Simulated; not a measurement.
Input:

AlBN2:
```xyz
4
Lattice="2.8498 0.0000 0.0000 -1.4249 2.4680 0.0000 0.0000 0.0000 4.6647" Properties=species:S:1:pos:R:3 pbc="T T T"
B      0.0000     1.6454     0.0890
N      0.0000     1.6454     1.6056
Al     1.4249     0.8227     2.3356
N      1.4249     0.8227     4.2263
```

This is the PBEsol-relaxed structure. Tensor components refer to the Cartesian frame of this cell.

Problem. All from plane-wave PAW PBEsol, unless another level is named. Predict the hole effective mass, band 2 of 2 at the edge.

Solution. 0.32 along x, 3.9 along z (mₑ).

Problem. Predict the band gap.

Solution. 4.04 eV (indirect).

Problem. What about the valence-band maximum?

Solution. at Γ.

Space group P3m1. The start of the workflow was typed in or built on a structure type; neither database checked (COD, Materials Project) lists it. Whether it is the stable phase at ambient conditions was not checked. The cell was relaxed with PBEsol under the symmetry of its start; whether a distortion lowers the energy is not shown.

Potentials: the earlier of the program's two PAW sets. The files were generated under PBE; for other functionals the program regenerates the frozen cores, and for LDA and PBEsol the local potential too.
